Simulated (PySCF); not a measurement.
## What different calculations give for HISi (SMILES [SiH]I)

**Molecular properties.** Dipole moment: 1.04 D (CAM-B3LYP/def2-TZVPD, PySCF) [1]. Dipole moment: 0.85 D (PBE0/def2-TZVPD, PySCF) [1]. Highest occupied level: -8.05 eV (CAM-B3LYP/def2-TZVPD, PySCF) [1]. Highest occupied level: -6.84 eV (PBE0/def2-TZVPD, PySCF) [1]. Mean static polarisability: 69.8 bohr³ (CAM-B3LYP/def2-TZVPD, PySCF) [1]. Mean static polarisability: 70.4 bohr³ (PBE0/def2-TZVPD, PySCF) [1]. Orbital gap: 5.93 eV (CAM-B3LYP/def2-TZVPD, PySCF) [1]. Orbital gap: 3.64 eV (PBE0/def2-TZVPD, PySCF) [1].

[1] gas phase, geometry PBE0-D3(BJ)/def2-TZVP.

Each value carries the errors of the level beside it; levels differ from row to row.
